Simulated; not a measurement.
A starting guess for OsN3:

```xyz
4
Lattice="3.8597 0.0000 0.0000 0.0000 3.8597 0.0000 0.0000 0.0000 3.8597" Properties=species:S:1:pos:R:3 pbc="T T T"
Os     0.0000     0.0000     0.0000
N      0.0000     1.9299     0.0000
N      1.9299     0.0000     0.0000
N      0.0000     0.0000     1.9299
```

Spin-polarised; directions of the starting spins, atom by atom: ↑ 0 0 0.

What pressure does DFT-PBEsol with PAW potentials find here?

-12.1 GPa.

Cell and atoms are relaxed under the start's symmetry. What changes?

The volume shrinks by 5.6 % and the energy changes by -32 meV/atom; space group Pm-3m. Structure at the end of this first relaxation, on a coarse k-mesh:
```xyz
4
Lattice="3.7861 0.0000 0.0000 0.0000 3.7861 0.0000 0.0000 0.0000 3.7861" Properties=species:S:1:pos:R:3 pbc="T T T"
Os     0.0000     0.0000     0.0000
N      0.0000     1.8931     0.0000
N      1.8931     0.0000     0.0000
N      0.0000     0.0000     1.8931
```

The start of the workflow was typed in or built on a structure type; neither database checked (COD, Materials Project) lists it. Whether it is the stable phase at ambient conditions was not checked. The cell was relaxed with PBEsol under the symmetry of its start; whether a distortion lowers the energy is not shown. This relaxation began spin-polarised and ended with a small total moment, about 0.33 μB per cell, mostly on the nitrogen atoms; it is not shown to be the lowest magnetic state. The cell computed holds one magnetic atom, so no antiferromagnetic order was within reach. Its formation energy is positive at this level, so the cell may be metastable or incomplete. Scalar-relativistic: spin–orbit coupling is off unless named, which matters more the heavier the elements.

Potentials: the earlier of the program's two PAW sets. The files were generated under PBE; for other functionals the program regenerates the frozen cores, and for LDA and PBEsol the local potential too.
